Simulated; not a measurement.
**Mo3Pd (Pm-3m): electronic heat capacity and spin susceptibility from the density of states**

Computed with DFT PBE, scalar-relativistic, plane waves, PAW.

Settings: cutoff 420 eV, Γ-centred mesh 10×10×10 on the computed 4-atom cell, Gaussian smearing of 0.10 eV; no spin polarisation.

Relaxed cell: Pm-3m, a = 3.959 Å, b = 3.959 Å, c = 3.959 Å, α = 90.00°, β = 90.00°, γ = 90.00°, 4 atoms in the primitive cell. Whether it is the stable form of this composition wasn't checked.

The density of states at the Fermi level is 3.019 states/eV in the cell of 4 atoms (1 formula unit; both spins, tetrahedra on a 15×15×15 mesh).

What Sommerfeld coefficient and Pauli susceptibility does this give?

Per formula unit N(E_F) = 3.019 states/eV. γ = (π²/3) k_B² N(E_F) N_A = 2.357 mJ/(mol K²) per state/eV, so γ = 7.1 mJ/(mol K²), a mole of formula units. χ_P = μ_B² N(E_F) N_A = 3.23×10⁻⁵ emu/mol per state/eV gives 9.8×10⁻⁵ emu/mol. This is the bare band result: a measured γ of the same phase is as a rule larger by a factor 1 + λ from phonons and spin fluctuations, the spin part of χ is larger by the Stoner factor, and a measured χ also holds orbital and core terms. N(E_F) at one energy is sensitive to the mesh where the density of states has sharp peaks.

The PBE single point behind this (4 atoms in its input) took 28 s of wall time on one thread (processor not recorded). The command was `dft run input.yaml --threads 1 --pin off --max-ram 2560MiB --backend cpu --events-out ev --progress --plain --runs-dir out`. The program was a development build.
